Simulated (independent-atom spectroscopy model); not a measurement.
Model calculation of the angle-resolved photoelectron peak ratio of a uniform film on a substrate, with effective attenuation lengths from TPP-2M inelastic mean free paths (nominal band gaps) corrected for elastic scattering by the single-scattering albedo, Dirac-Hartree-Slater cross sections, magic-angle geometry in the dipole approximation. Angles are from the surface normal. Film Bi₂Se₃ (6.67 g/cm³) on SiC (3.21 g/cm³), photon energy 9251.7 eV, peaks Bi 3p3/2 (film) and Si 1s (substrate).

Attenuation lengths: 8.43 nm for the film peak in the film, 10.1 nm for the substrate peak in the film and 11.2 nm in the substrate.

Question: The model is R = R∞·[1 − exp(−d/(L_f cos θ))]/exp(−d/(L_s cos θ)), with L_f and L_s the lengths of the film and substrate peaks in the film, and R∞ = 1.341 the ratio of the two bulk signals. How thick is the film?

```tsv
emission angle (°)	film/substrate ratio
0	4.94
10	5.08
20	5.56
30	6.52
40	8.45
45	10.1
50	12.7
55	17.2
```

Answer: d = 15 nm. At normal emission 1 − exp(−d/L_f) = 0.831 and exp(−d/L_s) = 0.226, which gives R ≈ 4.94.
